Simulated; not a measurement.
**How far is this LaHg from the hull?**

Theory: DFT PBE, scalar-relativistic, plane waves, PAW. Settings: cutoff 420 eV, Γ-centred meshes spaced at most about 0.3 Å⁻¹, and about 0.25 Å⁻¹ or finer for metals (2π included), Gaussian smearing. No spin polarisation.

Energies over the elements count from the elements' standard structures at the same level, with no fitted energy shifts. The references include crystalline Hg.

All energies are static (0 K, no zero-point motion). These runs have no spin–orbit coupling, which can matter for Hg.

The competitors are the elements and 3 reference phases of this chemical system (from databases or known types: LaHg, LaHg2, LaHg3), relaxed at the same level; other known phases may be missing.

The candidate was reached from: YAs type (Fm-3m).

```
CELL_PARAMETERS angstrom
0.00000 3.25857 3.25857
3.25857 0.00000 3.25857
3.25857 3.25857 0.00000
ATOMIC_POSITIONS crystal
La 0.00000 0.00000 0.00000
Hg 0.50000 0.50000 0.50000
```

Task: Is it stable, and against what?

Result: Not the lowest form: another structure of the same formula lies lower. Its formation energy is -0.254 eV/atom. The lowest competing phase at this composition is this:

```
phase      space group             source  share of atoms  ΔE_f (eV/atom)
 LaHg  Pm-3m (No. 221)  Materials Project          1.0000          -0.508
```

The candidate lies 0.25 eV/atom above this phase. The candidate matches no cell in the subsets of the Crystallography Open Database and the Materials Project at hand. A phase this far over the hull is unlikely to be made. It has the rock salt type.
